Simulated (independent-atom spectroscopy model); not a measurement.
**X-ray reflectivity of Sc / Nb / GaAs**

Calculated: specular X-ray reflectivity by Parratt recursion with Névot-Croce roughness and Henke factors; no beam divergence or background; θ is the grazing angle of incidence, not 2θ. Photon energy 8047.8 eV; layers from the top.

| layer | density (g/cm³) | thickness (nm) | roughness of its top (nm) |
| --- | --- | --- | --- |
| Sc | 2.68 | 32 | 0.93 |
| Nb | 8.34 | 54.1 | 0.64 |
| GaAs | 5.32 | substrate | 0.94 |

(θ (°), log₁₀ R): (0.060, -0.02), (0.070, -0.02), (0.080, -0.02), (0.090, -0.03), (0.100, -0.03), (0.110, -0.04), (0.120, -0.04), (0.130, -0.05), (0.140, -0.05), (0.150, -0.06), (0.160, -0.06), (0.170, -0.07), (0.180, -0.08), (0.190, -0.09), (0.200, -0.11), (0.210, -0.13), (0.220, -0.17), (0.230, -0.23), (0.240, -0.37), (0.250, -0.78), (0.260, -2.41), (0.270, -0.66), (0.280, -0.38), (0.290, -0.33), (0.300, -0.37), (0.310, -0.46), (0.320, -0.59), (0.330, -0.65), (0.340, -0.55), (0.350, -0.43), (0.360, -0.37), (0.370, -0.37), (0.380, -0.42), (0.390, -0.55), (0.400, -0.81), (0.410, -1.05), (0.420, -1.32), (0.430, -1.40), (0.440, -1.23), (0.450, -1.20), (0.460, -1.33), (0.470, -1.34), (0.480, -1.27), (0.490, -1.37), (0.500, -1.67), (0.510, -2.01), (0.520, -2.06), (0.530, -2.07), (0.540, -2.08), (0.550, -2.08)

The reflectivity stays below one half from 0.24° on. Away from its ends the grid shows 4 minima deeper than 0.02 in log₁₀ R, and log₁₀ R is -2.1 at 0.55°.
